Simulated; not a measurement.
Data:

ZnSnP₂:
Space group I-42d (No. 122); a = b = 5.6505 Å, c = 11.3258 Å, α = β = γ = 90.00°

```csv
atom,site,symmetry,x,y,z
Zn,4a,-4..,0.0000,0.0000,0.0000
Sn,4b,-4..,0.0000,0.0000,0.5000
P,8d,.2.,0.2500,0.2717,0.3750
```
(The calculation used a cell of 8 atoms; values per cell refer to that cell.)

This is the r²SCAN-relaxed structure.

Question: All from DFT-r²SCAN with PAW potentials, unless another level is named. Predict the Bader charges.

Answer: Zn +0.67, Sn +1.04, P -0.85 e.

The cell was relaxed with r²SCAN under the symmetry of its start. Spin–orbit coupling is left out wherever it is not named.

Potentials: the later of the program's two PAW sets.
